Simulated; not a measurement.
**antiNiAs-structured ThS**

Method: PBEsol, scalar-relativistic; no spin polarisation; PAW, 420 eV, Γ-centred 10×10×4 mesh, 0.05 eV Gaussian smearing; PAW files: the program's generated set soft_2.

```
Th S
1.0
     3.84203    0.00000    0.00000
    -1.92101    3.32729    0.00000
     0.00000    0.00000    7.15156
Th S
2 2
Direct
  0.33333 0.66667 0.25000
  0.66667 0.33333 0.75000
  0.00000 0.00000 0.00000
  0.00000 0.00000 0.50000
```

The start was a prototype's sites filled with these elements. The Crystallography Open Database lists the compound in space group Fm-3m (rock salt), so this is a trial structure.

The cell above was scaled in volume, and shape and atoms were relaxed at each volume within its symmetry. Energies are counted from the cell above.

Cell and atoms are those of this level's equilibrium.

```csv
V (Å³/atom),ΔE (meV/atom),P (GPa)
21.94,14.2,5.1
22.40,3.5,2.4
22.86,0.0,0.0
23.31,3.1,-2.2
23.77,?,?
```

Q: Fill in the withheld row.

A: ΔE (meV/atom): 12.3, P (GPa): -4.2.

Q: What do the points give for the equilibrium volume, the bulk modulus and its pressure derivative (third-order Birch–Murnaghan)?

A: V0 = 22.86 Å³/atom, B0 = 115 GPa, B0′ isn't fixed: the energies give 3.1, and a fit of the pressures differs by over 0.35.

B0·V0 = 115.5 GPa × 22.86 Å³ = 16.48 eV/atom sets the scale: near the minimum ΔE ≈ ½ B0 V0 x², with x = V/V0 − 1, and a pressure of 1.2 GPa squeezes the volume by about 1 %. At the ends of the curve: x = −4.0 % predicts 13.4 meV/atom and the run gives 14.2; x = +4.0 % predicts 13.0 meV/atom and the run gives 12.3. Compression costs more and expansion less than the parabola says, since the crystal stiffens as it shrinks; B0′ measures that.

For elements this heavy, spin–orbit coupling would shift levels and gaps; it isn't included here. The run is a metal.

Wall-clock times with 4 atoms in the input, where recorded: PBEsol fixed-volume relaxation (4 runs), 5.8 to 6.6 s each; PBEsol single point, 8 s. They ran on 4 threads of Arm Neoverse V2. Launch command: `dft run input.yaml --threads 4 --pin off --max-ram 4096MiB --backend cpu --events-out ev --progress --plain --runs-dir out`. This isn't a like-for-like benchmark. The hosts were shared, and the program was a development build.
